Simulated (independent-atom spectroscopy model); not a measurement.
Calculated thin-foil intensities (RBEB ionisation, xraylib yields and rates) for an ideal detector. Only a fixed set of main lines is modelled (Kα, Kβ; from Sc Lℓ, Lη, Lα, Lβ1-4,6,15, Lγ1-3; from Gd Mα and Mβ, which are rough), and Siegbahn partners within 80 eV are merged at their weighted mean. Lines under 0.5 % are left out. Conditions: 60 keV beam, spectrum up to 20 keV.

Q: Every element of the compound shows at least one peak. Which elements are present, and in what ratio?

```
energy (keV)  relative intensity
       1.740                71.9
       1.836                 2.0
       4.453                 4.0
       4.929                 1.2
       5.031               100.0
       5.489                43.4
       5.497                 6.5
       5.593                 9.8
       5.660                0.90
       5.851                16.4
       6.327                 7.3
       6.610                 3.8
```

In this model the signal per atom, relative to the largest, is 1.00 for the peak at 1.740, 0.927 for the peak at 5.031.

A: Pr₃Si₂. Assignments: 1.740 Si Kα1,2, 1.836 Si Kβ1,3, 4.453 Pr Lℓ, 4.929 Pr Lη, 5.031 Pr Lα1,2, 5.489 Pr Lβ1, 5.497 Pr Lβ4, 5.593 Pr Lβ3, 5.660 Pr Lβ6, 5.851 Pr Lβ2,15, 6.327 Pr Lγ1, 6.610 Pr Lγ2,3. Intensity over signal per atom gives Si 71.9/1.00 ≈ 72, Pr 100.0/0.927 ≈ 110, in the ratio 2 : 3.
